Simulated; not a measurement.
Relaxed hypothetical ZrPbO$_{3}$ (space group R3c):

```
ZrPbO3
1.0
    2.95598     1.70664     4.89911
   -2.95598     1.70664     4.89911
    0.00000    -3.41328     4.89911
Pb Zr O
2 2 6
Direct
  0.71224   0.71224   0.71224
  0.21224   0.21224   0.21224
  0.98511   0.98511   0.98511
  0.48511   0.48511   0.48511
  0.78532   0.26469   0.70234
  0.26469   0.70234   0.78532
  0.70234   0.78532   0.26469
  0.28532   0.20234   0.76469
  0.20234   0.76469   0.28532
  0.76469   0.28532   0.20234
```

The atoms are displaced by Q × the pattern below (from a DFPT mode at Γ, largest move 1; Q in Å), at fixed cell.

```tsv
atom	x	y	z
Pb1	0.000	0.000	0.261
Pb2	0.000	0.000	0.261
Zr3	0.000	0.000	-0.334
Zr4	0.000	0.000	-0.334
O5	0.511	0.705	-0.492
O6	0.355	-0.795	-0.492
O7	-0.866	0.090	-0.492
O8	0.866	0.090	-0.492
O9	-0.355	-0.795	-0.492
O10	-0.511	0.705	-0.492
```

Level of theory: PBE (plane waves to 420 eV, PAW, scalar-relativistic). k mesh 7×7×7 (Γ-centred), Fermi-Dirac smearing 0.05 eV. The energy includes the smearing's −TS. Spin-orbit coupling is left out, though Pb is heavy. ZrPbO3 is run without spin polarisation. ZrPbO3 was placed on the given prototype; in this space group it isn't among the measured cells at hand, so it is a hypothetical phase, unless it forms under other conditions; the measured ambient cells at hand have space group No. 55. ZrPbO3 was relaxed with its symmetry unable to fall. ΔE is measured from the undisplaced structure.

```json
[
 {"Q (Å)": "-0.100", "ΔE (eV/cell)": "0.0204"},
 {"Q (Å)": "-0.067", "ΔE (eV/cell)": "0.0090"},
 {"Q (Å)": "-0.033", "ΔE (eV/cell)": "0.0022"},
 {"Q (Å)": "0.000", "ΔE (eV/cell)": "0.0000"},
 {"Q (Å)": "0.033", "ΔE (eV/cell)": "0.0025"},
 {"Q (Å)": "0.067", "ΔE (eV/cell)": "0.0106"},
 {"Q (Å)": "0.100", "ΔE (eV/cell)": "0.0254"}
]
```

Problem. Which DFPT wavenumber at Γ belongs to this mode?
A. 146 cm⁻¹
B. 89 cm⁻¹
C. 750 cm⁻¹
D. 52 cm⁻¹

Solution. B, 89 cm⁻¹. The curvature of the scan gives 89 cm⁻¹

(For displaced atoms, the force is minus the slope of the energy, and its curvature is a force constant, which sets phonon frequencies.)
